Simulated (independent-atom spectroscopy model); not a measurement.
**Microprobe k-ratios of Rb₂PtCl₆**

Material: Rb₂PtCl₆, density 3.982 g/cm³ (from a cell in the Crystallography Open Database). k-ratios are calculated against notional pure-element standards by Monte Carlo with 8000 tracks; absorption is included, secondary fluorescence is not, and H to Be give no line.

Beam 15 keV at normal incidence, take-off angle 52.5°.

```
 line  mass share (%)  k-ratio  k / mass fraction  escaping fraction  mean depth (nm)
Rb Lα            29.5    0.280               0.95               0.80              450
Pt Mα            33.7    0.262               0.78               0.74              440
Cl Kα            36.8    0.328               0.89               0.75              430
```

Run: 0.51 s of CPU time on 1 thread of Intel(R) Xeon(R) Processor @ 2.60GHz (shared host), peak memory 0.87 GiB. The time includes the standards where they had not yet been cached.
